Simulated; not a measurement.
# How the vibrations of C change with volume

All numbers below come from an electronic-structure code, DFT LDA, scalar-relativistic, plane waves, PAW. Cutoff 420 eV, 18×18×6 k-points (Γ-centred), Fermi-Dirac smearing of 0.15 eV. No spin polarisation. Phonons by linear response, acoustic sum rule imposed.

The cell, relaxed at this level:
```
C
1.0
     2.44475    0.00000    0.00000
    -1.22237    2.11721    0.00000
     0.00000    0.00000    8.52562
C
2
Direct
  0.33333 0.66667 0.00000
  0.66667 0.33333 0.00000
```

Without a gap, frequencies depend on the k mesh and the smearing, soft modes most. The crystal is built of layers and no dispersion correction was added, so the binding between them is poorly described, and with it their spacing and whatever depends on it.

Cells at 0.98 and 1.02 times the equilibrium volume were relaxed in shape and atoms as far as symmetry leaves them free; γ = −d ln ν / d ln V, modes matched by rank.

Question: Give the optical frequencies at Γ (cm⁻¹) at the three volumes and the mode Grüneisen parameters.

Answer:
| 0.98 V | V | 1.02 V | γ | degeneracy |
| --- | --- | --- | --- | --- |
| 898 | 898 | 898 | 0.00 | 1 |
| 1591 | 1591 | 1591 | 0.00 | 2 |

Question: What pressures hold the two strained cells, and what bulk modulus follows?

Answer: 0.00 GPa at 0.98 V and 0.00 GPa at 1.02 V, so B = −dP/d ln V ≈ 0 GPa.

This form isn't the element's structure at ambient conditions. The bands only touch here, so at this level the crystal is a zero-gap semiconductor or semimetal, not an ordinary metal.

Cost: 6 runs of about 1.1 core-minutes in all, on Intel Xeon 6975P-C (Granite Rapids) (shared hosts).